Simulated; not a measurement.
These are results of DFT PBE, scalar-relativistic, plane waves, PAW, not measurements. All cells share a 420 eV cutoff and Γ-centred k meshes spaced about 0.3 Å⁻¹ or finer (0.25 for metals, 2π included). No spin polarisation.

A search for Bi2Pd3Br relaxed 20 candidates briefly (structure types from databases with the species swapped and random cells on Wyckoff sites, of up to 6 atoms) and refined the best few, then tested the leader with random kicks.

Formation energies are uncorrected and refer to the elements' standard structures at the same level. The references include crystalline Br.

Q: Which structure came out lowest?

A: Space group Cm (No. 8), monoclinic, a = 20.124 Å, b = 3.712 Å, c = 7.555 Å, β = 92.1°. Bi on its first site has 8 Pd at 2.87–3.07 Å; Bi on its second site is surrounded by 4 Pd at 2.80–2.81 Å, 2 Pd at 3.07 Å and 1 Bi at 3.20 Å; Bi on its third site has 8 Pd at 2.95–3.09 Å and 2 Br at 3.38–3.56 Å; Pd on its first site is surrounded by 3 Pd at 2.86–2.90 Å and 6 Bi at 2.91–3.02 Å; Br on its first site is surrounded by 1 Pd at 2.52 Å, 2 Pd at 2.73 Å, 1 Bi at 3.38 Å, 4 Br at 3.71–3.79 Å and 1 Bi at 3.77 Å; 7 more sites not described. It came from a random cell (P4/mmm), after a further fall when its atoms were moved at random. Its energy over the elements is −0.21 eV/atom, and it has no gap on the mesh. Its phonons weren't computed.

Space group Cm (No. 8). a = 20.124 Å, b = 3.712 Å, c = 7.555 Å, α = 90.00°, β = 92.14°, γ = 90.00°
```json
{"atom": "Bi", "site": "2a", "symmetry": "m", "x": "0.4538", "y": "0.0000", "z": "0.7800"}
{"atom": "Bi", "site": "2a", "symmetry": "m", "x": "0.4601", "y": "0.0000", "z": "0.3001"}
{"atom": "Bi", "site": "2a", "symmetry": "m", "x": "0.1351", "y": "0.5000", "z": "0.7243"}
{"atom": "Bi", "site": "2a", "symmetry": "m", "x": "0.1141", "y": "0.5000", "z": "0.2071"}
{"atom": "Pd", "site": "2a", "symmetry": "m", "x": "0.0506", "y": "0.0000", "z": "0.9379"}
{"atom": "Pd", "site": "2a", "symmetry": "m", "x": "0.0381", "y": "0.0000", "z": "0.5553"}
{"atom": "Pd", "site": "2a", "symmetry": "m", "x": "0.1755", "y": "0.0000", "z": "0.4398"}
{"atom": "Pd", "site": "2a", "symmetry": "m", "x": "0.1903", "y": "0.0000", "z": "0.0222"}
{"atom": "Pd", "site": "2a", "symmetry": "m", "x": "0.3988", "y": "0.5000", "z": "0.5174"}
{"atom": "Pd", "site": "2a", "symmetry": "m", "x": "0.4137", "y": "0.5000", "z": "0.0451"}
{"atom": "Br", "site": "2a", "symmetry": "m", "x": "0.2739", "y": "0.5000", "z": "0.4849"}
{"atom": "Br", "site": "2a", "symmetry": "m", "x": "0.2861", "y": "0.5000", "z": "0.9858"}
```

It is the lowest that this search found, not a proven ground state; larger cells weren't tried, and a mixture of other phases may lie lower. These runs have no spin–orbit coupling, which can matter for Bi. The reference form of Br is held partly by dispersion forces, which this level lacks. The runs of the search kept here took about 360 CPU minutes on Intel(R) Xeon(R) Processor @ 2.50GHz (Skylake/Cascade Lake), a shared host. Some candidate types were left out of the draw beforehand, so a known form may be missing.
